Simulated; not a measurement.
**A decomposition energy, worked out: NaCuH2**

Theory: DFT PBE, scalar-relativistic, plane waves, PAW. All cells share a 420 eV cutoff and Γ-centred k meshes spaced at most about 0.3 Å⁻¹ (about 0.25 or finer for metals, 2π included). No spin polarisation.

The zero of energy is the elements' standard structures at the same level (H₂ as a molecule); no fitted shifts are applied.

Temperature and zero-point effects are left out. With hydrogen, zero-point motion can shift formation energies by some tens of meV/atom.

A trial structure of NaCuH2 (reached from: ordered mixture on the cation sites of tungsten carbide; relaxed: space group P-6m2 (No. 187), a = 2.862 Å, c = 5.627 Å) has a formation energy of 0.307 eV/atom. At its composition the lowest mixture among the elements and 3 reference phases computed alike (others may be missing) consists of these:

```csv
phase,source,ΔE_f (eV/atom)
Cu (solid),element,0.000
H2 (gas),element,0.000
NaH (Fm-3m),COD,-0.196
```

Q: Write the balanced decomposition and find its energy per atom, per formula unit and per mole of formula units.

A: Balancing Na, Cu and H gives 2 NaCuH2 → 2 Cu + H2 + 2 NaH. The left side holds 8 atoms, and the products take 2/8 (Cu), 2/8 (H2) and 4/8 (NaH) of them. The mixture therefore lies at 2/8 × (0.000) + 2/8 × (0.000) + 4/8 × (-0.196) = -0.098 eV/atom. The reaction energy is -0.098 − (0.307) = -0.405 eV/atom. Times 4 atoms that is -1.620 eV per NaCuH2, and times 96.485 it is -156 kJ per mole of NaCuH2. Decomposition is downhill, so the trial structure is unstable against this mixture. Entropy of the gas would favour the products further at finite temperature.
